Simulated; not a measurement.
**Stress against strain in ScGa3**

```xyz
4
Lattice="4.0950 0.0000 0.0000 0.0000 4.0950 0.0000 0.0000 0.0000 4.0950" Properties=species:S:1:pos:R:3 pbc="T T T"
Sc    0.0000    0.0000    0.0000
Ga    0.0000    2.0475    2.0475
Ga    2.0475    0.0000    2.0475
Ga    2.0475    2.0475    0.0000
```

Atom numbers follow the list: Sc1, Ga2, Ga3, Ga4.

The geometry is COD entry 1523115, unchecked; take it as a test cell.

Method: DFT, LDA, all-electron LAPW, scalar-relativistic.

The runs use a Γ-centred 9×9×9 k mesh, Fermi–Dirac smearing of 0.05 eV, basis error target 1 meV/atom, no spin polarisation.

The strain is applied along the Cartesian axes of the cell as listed (the other components stay zero). Fractional coordinates are held (clamped ions).

σ is the change of stress from the unstrained cell, whose pressure is -5.44 GPa (positive in compression); in σ tension is positive, so slopes are stress–strain coefficients at that pressure. In a metal the k mesh adds noise.

Only quantities that a quadratic follows smoothly over the whole series are listed; rougher ones are left out.

```csv
εzz,σzz (GPa),σxx (GPa)
-0.0200,-2.97,-0.64
0.0000,0.00,0.00
0.0100,1.38,0.28
0.0200,2.64,0.55
```

(1) Fit the series and read off the stiffness at zero strain.

(2) One run, at εzz = -0.0100, is withheld. Predict its row.

Answers

(1) Least-squares fits y = p0 + p1 x + p2 x² to the rows give σzz (GPa): p1 = 140, p2 = -430; σxx (GPa): p1 = 29.7, p2 = -110. So C11 = 140 GPa and C12 = 30 GPa, which gives B = (C11 + 2 C12)/3 = 67 GPa.

(2) The fits give -1.44, -0.31; the run gave -1.47, -0.30.

Timing: 5 timed runs behind this (inputs of 4 atoms) took 53 to 85 s of wall time each (median 85 s), on one thread of Arm Neoverse V1 or Arm Neoverse V2. Launch command: `dft run input.yaml --threads 1 --pin off --max-ram 4096MiB --backend cpu --events-out ev --progress --plain --runs-dir out`. The hosts were shared with other jobs. The program was a development build.
